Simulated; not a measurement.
## Ba5LiNb4O15: a ladder of calculations

Cell of run 1: a structure deposited in the COD, taken as it stands.

```yaml
crystal:
  lattice:
    - [2.90060, 1.67466, 11.89167]
    - [-2.90060, 1.67466, 11.89167]
    - [0.00000, -3.34932, 11.89167]
  atoms:
    - { symbol: Ba, position: [0.69897, 0.69897, 0.69897] }
    - { symbol: Ba, position: [0.30103, 0.30103, 0.30103] }
    - { symbol: Ba, position: [0.09790, 0.09790, 0.09790] }
    - { symbol: Ba, position: [0.90210, 0.90210, 0.90210] }
    - { symbol: Ba, position: [0.50000, 0.50000, 0.50000] }
    - { symbol: Li, position: [0.00000, 0.00000, 0.00000] }
    - { symbol: Nb, position: [0.39793, 0.39793, 0.39793] }
    - { symbol: Nb, position: [0.60207, 0.60207, 0.60207] }
    - { symbol: Nb, position: [0.80007, 0.80007, 0.80007] }
    - { symbol: Nb, position: [0.19993, 0.19993, 0.19993] }
    - { symbol: O, position: [0.20910, 0.20910, 0.69310] }
    - { symbol: O, position: [0.69310, 0.20910, 0.20910] }
    - { symbol: O, position: [0.20910, 0.69310, 0.20910] }
    - { symbol: O, position: [0.30690, 0.79090, 0.79090] }
    - { symbol: O, position: [0.79090, 0.79090, 0.30690] }
    - { symbol: O, position: [0.79090, 0.30690, 0.79090] }
    - { symbol: O, position: [0.60235, 0.10160, 0.60235] }
    - { symbol: O, position: [0.60235, 0.60235, 0.10160] }
    - { symbol: O, position: [0.10160, 0.60235, 0.60235] }
    - { symbol: O, position: [0.39765, 0.89840, 0.39765] }
    - { symbol: O, position: [0.89840, 0.39765, 0.39765] }
    - { symbol: O, position: [0.39765, 0.39765, 0.89840] }
    - { symbol: O, position: [0.00000, 0.00000, 0.50000] }
    - { symbol: O, position: [0.50000, 0.00000, 0.00000] }
    - { symbol: O, position: [0.00000, 0.50000, 0.00000] }
```

Sites (sets of like atoms) are named by element and the number of their first atom in this list.

Relaxed positions (PBE, cell held):

```
CELL_PARAMETERS angstrom
2.90060 1.67466 11.89167
-2.90060 1.67466 11.89167
0.00000 -3.34932 11.89167
ATOMIC_POSITIONS crystal
Ba 0.69774 0.69774 0.69774
Ba 0.30226 0.30226 0.30226
Ba 0.09640 0.09640 0.09640
Ba 0.90360 0.90360 0.90360
Ba 0.50000 0.50000 0.50000
Li 0.00000 0.00000 0.00000
Nb 0.39768 0.39768 0.39768
Nb 0.60232 0.60232 0.60232
Nb 0.80020 0.80020 0.80020
Nb 0.19980 0.19980 0.19980
O 0.20940 0.20940 0.69077
O 0.69077 0.20940 0.20940
O 0.20940 0.69077 0.20940
O 0.30923 0.79060 0.79060
O 0.79060 0.79060 0.30923
O 0.79060 0.30923 0.79060
O 0.60362 0.09919 0.60362
O 0.60362 0.60362 0.09919
O 0.09919 0.60362 0.60362
O 0.39638 0.90081 0.39638
O 0.90081 0.39638 0.39638
O 0.39638 0.39638 0.90081
O 0.00000 0.00000 0.50000
O 0.50000 0.00000 0.00000
O 0.00000 0.50000 0.00000
```

All runs are DFT with the program (plane waves and PAW, scalar-relativistic unless spin–orbit coupling is named, Γ-centred meshes, Fermi–Dirac smearing where given) in this cell.

Run 1: PBE, atoms as given; 420 eV, 7×7×7 k-points, smearing 0.05 eV.
Run 2: PBE, atoms relaxed; 420 eV, 7×7×7 k-points, smearing 0.05 eV.
Run 3: r2SCAN, at the relaxed atoms; 500 eV, 7×7×7 k-points, smearing 0.05 eV.

Q: What does each run give, and what moves the gradients most?

A: 

```
run  Ba1 V_zz (η)  Ba3 V_zz (η)  Ba5 V_zz (η)  Nb7 V_zz (η)
  1   4.16 (0.00)  -2.16 (0.00)  -3.18 (0.00)   1.76 (0.00)
  2   2.96 (0.00)  -1.56 (0.00)  -2.58 (0.00)   1.11 (0.00)
  3   3.19 (0.00)  -1.62 (0.00)  -2.69 (0.00)   0.98 (0.00)
```

V_zz in 10²¹ V/m²; 4 of the 9 sets of like atoms are followed. Against run 1, the gradient tensors on these sites move by at most 1.20 in run 2 (Ba1), 0.97 in run 3 (Ba1). Taken one at a time, the positions of the atoms (as given or relaxed) move the tensors on these sites by up to 1.20 (largest principal value of the change, on Ba1), the functional (r2SCAN with its higher cutoff) by 0.22 (Ba1).

Without spin–orbit coupling (the program notes it for Ba and Nb) the gradients can shift by some per cent, and by up to a factor of two, as the program warns. Semilocal functionals can leave a metal where correlation in the d or f shell opens a gap in the real compound, and that would change the values at and beside Nb. In runs 1, 2, 3 there is no gap above 0.1 eV, so the gradients can move by 10 % or more with the k-mesh. In runs 1, 3 the atoms aren't at the calculated equilibrium (largest force 0.60, 0.29 eV/Å).

Time and hardware: 3 timed runs behind this (inputs of 25 atoms) took 2.9 to 12 min of wall time each, on 2 threads of Arm Neoverse N1. Launch command: `dft run input.yaml --threads 2 --pin off --max-ram 5120MiB --backend cpu --events-out ev --progress --plain --runs-dir out`. The hosts were shared with other jobs. The program was a development build.
